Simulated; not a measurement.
**How the vibrations of HCl change with volume**

All numbers below come from DFT PBEsol, scalar-relativistic, plane waves, PAW. Settings: 420 eV plane-wave cutoff, Γ-centred 8×8×8 mesh, fixed occupations. No spin polarisation. Phonons by linear response, acoustic sum rule imposed.

Equilibrium structure at this level:
```
H Cl
1.0
     0.00000    3.76760    3.76777
     1.53353    0.00000    3.76777
     1.53353    3.76760    0.00000
H Cl
1 1
Direct
  0.00000 0.00000 0.00000
  0.50000 0.50000 0.50000
```

The crystal is built of chains and no dispersion correction was added, so the binding between them is poorly described, and with it their spacing and whatever depends on it. The run warned that the response to a field isn't converged on this k mesh, and the frequencies, which stand on the same mesh, can be rough too.

Cells at 0.98 and 1.02 times the equilibrium volume were relaxed in shape and atoms as far as symmetry leaves them free; γ = −d ln ν / d ln V, modes matched by rank.

**Question.** Give the optical frequencies at Γ without the LO field (cm⁻¹) at the three volumes and the mode Grüneisen parameters.

**Answer.**
| 0.98 V | V | 1.02 V | γ | degeneracy |
| --- | --- | --- | --- | --- |
| 1973i | 1974i | 1974i | – | 1 |
| 912i | 911i | 911i | – | 2 |

i marks imaginary modes: the cell is unstable against these displacements at all three volumes, and γ isn't given for them.

**Question.** What pressures hold the two strained cells, and what bulk modulus follows?

**Answer.** 0.03 GPa at 0.98 V and -0.02 GPa at 1.02 V, so B = −dP/d ln V ≈ 1 GPa.

**Question.** How does the gap respond?

**Answer.** It is 2.87, 2.89 and 2.91 eV at 0.98, 1 and 1.02 V: dE_g/d ln V = 1.0 eV.

Wall-clock times, where recorded: PBEsol fixed-volume relaxation (2 runs, 2 atoms), 11 to 12 s each; PBEsol cell relaxation (2 atoms), 13 s; PBEsol phonon run (2 runs), 4.7 to 5 min each. They ran on one thread of Arm Neoverse V2. Launch command: `dft run input.yaml --threads 1 --pin off --max-ram 3072MiB --backend cpu --events-out ev --progress --plain --runs-dir out`. Each time covers all that its run computed. The hosts were shared, and the program was a development build.
